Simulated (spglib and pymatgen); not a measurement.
## Yb(SiRh)2: one structure

A powder of Yb(SiRh)₂ is tetragonal.

Simulated powder pattern, Cu Kα, λ = 1.54184 Å (kinematic, ideal powder, no thermal factors, no anomalous dispersion; the 18 strongest lines at most, above 1 %, up to 2θ = 90°):

| 2θ (°) | I/Imax (%) |
|---|---|
| 23.47 | 33 |
| 34.82 | 34 |
| 35.86 | 100 |
| 36.17 | 18 |
| 44.18 | 36 |
| 48.25 | 2.2 |
| 50.62 | 9.4 |
| 51.08 | 11 |
| 57.44 | 16 |
| 58.36 | 17 |
| 64.25 | 12 |
| 64.85 | 17 |
| 69.79 | 8.9 |
| 75.21 | 3.6 |
| 75.83 | 22 |
| 76.01 | 7.9 |
| 76.75 | 3.5 |
| 86.41 | 2.6 |

Q: Assign Miller indices and find the cell.

A: Centring I, a = b = 4.100 Å, c = 9.935 Å, α = β = γ = 90.00°. Lines: 23.47° (101), 34.82° (103), 35.86° (112), 36.17° (004), 44.18° (200), 48.25° (114), 50.62° (211), 51.08° (105), 57.44° (213), 58.36° (204), 64.25° (220), 64.85° (116), 69.79° (215), 75.21° (303), 75.83° (312), 76.01° (224), 76.75° (008), 86.41° (305). The structure behind the pattern has space group I4/mmm (No. 139); the lines alone need not fix it.

Coordinates from mp-10626 of the Materials Project (computed, not measured). By spglib and pymatgen, symprec 0.01 Å.
